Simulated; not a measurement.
Property card for two-dimensional NbGe$_{2}$P$_{4}$

NbGe2P4:
```xyz
7
Lattice="3.6202 0.0000 0.0000 -1.8101 3.1352 0.0000 0.0000 0.0000 46.0000" Properties=species:S:1:pos:R:3 pbc="T T F"
P      0.0000     2.0901    18.1677
Ge     1.8101     1.0451    19.2293
P      1.8101     1.0451    21.5632
Nb     0.0000     0.0000    23.0000
P      1.8101     1.0451    24.4368
Ge     1.8101     1.0451    26.7707
P      0.0000     2.0901    27.8323
```
Free-standing layer in the xy plane with vacuum along z and no interaction between images.

Method: PBE (plane waves, PAW). Lattice and atoms are relaxed at this level; other levels are named.

**Structure**

```yaml
In-plane lattice: a = 3.620 Å
distance_between_the_outermost_nuclei: 9.66 Å
```

**Electronic structure**

```yaml
electronic_character: metallic
work_function: 5.42 eV
Gap with spin–orbit coupling: none
```

**Phonons**

```yaml
highest_zone_centre_frequency: 12.58 THz
Dynamical stability at Γ: no clearly imaginary mode
```

Space group P-6m2 (MA2Z4 (prismatic core, outer Z over the empty site)-type). The layer was typed in or built on a layer type; whether it exists free-standing was not checked. Symmetry was held in the PBE relaxation. The workflow began spin-polarised and lost its moments. The cell computed holds one magnetic atom, so no antiferromagnetic order was within reach. As this level gives no gap, phonon frequencies hold no LO–TO term and depend on the k-mesh and smearing (Fermi–Dirac, 0.1 eV here). Spin–orbit coupling is left out wherever it is not named.

Potentials: the later of the program's two PAW sets.
